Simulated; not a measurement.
hypothetical CrGe (rock salt)

```xyz
2
Lattice="0.0000 2.5077 2.5077 2.5077 0.0000 2.5077 2.5077 2.5077 0.0000" Properties=species:S:1:pos:R:3 pbc="T T T"
Ge     0.0000     0.0000     0.0000
Cr     2.5077     2.5077     2.5077
```

The slice is a {100} plane (indices of the conventional cell) through the point (0.000, 0.000, 0.000) (fractional), spanned by u = [100] and v = [0 1 -1] in vectors of this cell: u (3.55 Å) and v (3.55 Å, at 90° to u). It covers one period; positions are fractions (u, v).

Method: PBE (plane waves to 420 eV, PAW, scalar-relativistic). k mesh 16×16×16. Near the nuclei the fields are pseudised (PAW); where an atom keeps semicore shells as valence, they peak there. CrGe was placed on the rocksalt prototype; in this space group it isn't among the measured cells at hand, so it is a hypothetical phase, unless it forms under other conditions. CrGe was relaxed with its symmetry unable to fall. Relaxed CrGe ends ferromagnetic. The magnetic order is the one the run started from; other orders were not tried.

Task: What is the ELF at the density minimum of the shortest Ge–Cr line in this plane (2.51 Å)?

Result: 0.4.

Task: What is the valence density on the shortest Ge–Cr line in this plane (2.51 Å), at its minimum between the atoms?

Result: 0.36 e/Å³.

Task: The ELF has a maximum in the middle third of the Ge–Cr line. Where, and how high?

Result: 0.51, 1.1 Å from Ge.

Task: Sketch the electrostatic potential energy of an electron, from the cell's mean on this plane as a map.

Result: 
```tsv
v \ u	0.00	0.12	0.25	0.38	0.50	0.62	0.75	0.88
0.92	x	x	x	6.6	8.0	6.6	x	x
0.83	x	x	0.5	4.8	4.6	4.8	0.5	x
0.75	x	x	2.6	x	x	x	2.6	x
0.67	4.7	4.8	0.9	x	x	x	0.9	4.8
0.58	8.1	6.6	x	x	x	x	x	6.6
0.50	8.9	6.8	x	x	x	x	x	6.8
0.42	8.1	6.6	x	x	x	x	x	6.6
0.33	4.7	4.8	0.9	x	x	x	0.9	4.8
0.25	x	x	2.6	x	x	x	2.6	x
0.17	x	x	0.5	4.8	4.6	4.8	0.5	x
0.08	x	x	x	6.6	8.0	6.6	x	x
0.00	x	x	x	6.9	8.9	6.9	x	x
```

Values: electrostatic potential energy of an electron, from the cell's mean, in eV. Points within 1 Å of a nucleus are blanked (x), as the pseudised field means little there. Values under 0 eV are set to 0. The zero, the cell's mean, hangs on the PAW cores.
